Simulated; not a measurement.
Screening candidate structures of Ta3Bi2I3

Computed with DFT PBE, scalar-relativistic, plane waves, PAW. The screen uses 420 eV, coarse Γ-centred meshes (up to 0.6 Å⁻¹ on the start cell), Gaussian smearing of 0.15 eV, tolerances of 0.08 eV/Å and 0.8 GPa and 16 steps at most, with the symmetry of each start kept. No spin polarisation. Energies are free energies per atom, good to about 0.1 eV/atom between metallic cells, end volumes are rough, and groups of ends are read at 0.1 Å.

The candidates are structure types from databases with the species swapped and random cells on Wyckoff sites, with guessed sizes.

```tsv
#	made from	sites	V start (Å³/atom)
1	random sites (Pm-3m)	Ta 3c; Bi 1b, 1a; I 3d	30.1
2	random sites (P4mm)	Ta 2c, 1b; Bi 2c; I 2c, 1b	35.2
3	random sites (R-3m)	Ta 3a, 6c; Bi 6c; I 9d	34.9
4	K3Cu3As2 cell (R-3m)	Ta 9e; Bi 6c; I 6c, 3b	31.1
5	Zr2Zn3Ga3 cell (Pmmm)	Ta 1b, 1g, 1e; Bi 2q; I 2t, 1d	30.7
6	random sites (R-3m)	Ta 9d; Bi 3b, 3a; I 9e	30.1
7	Ca2Tl3Pb3 cell (Pmmm)	Ta 1d, 1e, 1g; Bi 2q; I 2t, 1b	30.3
8	random sites (P6/mmm)	Ta 3f; Bi 2c; I 1b, 2e	35.2
9	random sites (P-4m2)	Ta 1a, 1d, 1c; Bi 2g; I 2f, 1b	35.3
10	random sites (P6mm)	Ta 2b, 1a; Bi 2b; I 1a, 2b	34.6
11	random sites (P-3m1)	Ta 1a, 2d; Bi 2d; I 3e	33.9
12	random sites (P-6m2)	Ta 2h, 1d; Bi 2i; I 1a, 1f, 1c	35.1
13	K3Cu3P2 cell (R-3m)	Ta 3b, 6c; Bi 6c; I 9e	31.3
14	Mn3Fe3Ge2 cell (P-6m2)	Ta 3k; Bi 1b, 1e; I 3j	26.8
15	Y2In3Sn3 cell (Pmmm)	Ta 1e, 1d, 1b; Bi 2q; I 2t, 1g	30.9
16	random sites (P-3m1)	Ta 1a, 2c; Bi 2d; I 2d, 1b	32.8
17	random sites (P-6m2)	Ta 2g, 1a; Bi 2i; I 3k	36.6
18	random sites (P4mm)	Ta 2c, 1a; Bi 2c; I 1a, 2c	31.7
19	random sites (P6/mmm)	Ta 3g; Bi 1b, 1a; I 3f	36.1
20	random sites (R-3m)	Ta 9e; Bi 6c; I 9d	30.1
21	Mn3Fe3Ge2 cell (P-6m2)	Ta 3j; Bi 1b, 1e; I 3k	26.8
```

Task: Rank the ends, and say which starts fall together.

Result: The lowest end has space group P4mm (No. 99) and 33.2 Å³/atom; only candidate 18 reaches it. The lowest start before relaxing, candidate 21, ends 0.21 eV/atom higher, so unrelaxed energies would have misled. 1 other end lies within 0.1 eV/atom of it, so the top isn't resolved yet.

```
 #  E start (eV/atom)  E end (eV/atom)  end group  V end (Å³/atom)       finished  same end as
18               0.66             0.00       P4mm             33.2            yes            -
16               0.88             0.02      P-3m1             30.2            yes            -
 4               0.87             0.14       R-3m             30.1            yes            -
 2               4.07             0.15       P4mm             31.3  stopped early            -
10               3.28             0.16       P6mm             31.8            yes            -
14               0.44             0.21      P-6m2             27.2            yes            -
21               0.44             0.21      P-6m2             27.2            yes           14
 9               2.19             0.23      P-4m2             30.1  stopped early            -
 5               0.79             0.29       Pmmm             25.0            yes            -
15               0.81             0.29       Pmmm             25.1            yes            5
 7               0.77             0.29       Pmmm             25.4            yes            5
 6               0.68             0.33       R-3m             24.6            yes            -
19               0.91             0.55     P6/mmm             26.8            yes            -
12               2.86             0.60      P-6m2             32.6            yes            -
17               4.12             0.63      P-6m2             44.0            yes            -
20               2.96             0.79       R-3m             34.5  stopped early            -
 1               0.82             0.79      Pm-3m             28.0            yes            -
13               3.03             0.81       R-3m             31.3  stopped early            -
 3               6.29             1.07       R-3m             28.1  stopped early            -
11               2.15             1.18      P-3m1             39.1            yes            -
 8              12.45             1.87     P6/mmm             88.7            yes            -
```

Energies count from the lowest end; groups are read at 0.1 Å. Cells stopped early, at the step cap or the time limit, are upper bounds. Ends are matched loosely, so a merged end can be a slightly distorted copy, and ends listed apart can be strained forms of one structure.

No dispersion correction is applied, so the spacing and binding between layers, chains or molecules are poorly described (P4mm, P6mm), and this can change margins and order among such cells. These runs have no spin–orbit coupling, which can matter for Bi, I and Ta. The runs shown took about 31 CPU minutes on Intel(R) Xeon(R) Platinum 8259CL CPU @ 2.50GHz (Skylake/Cascade Lake), a shared host. Some candidate types were left out of the draw beforehand, so a known form may be missing.
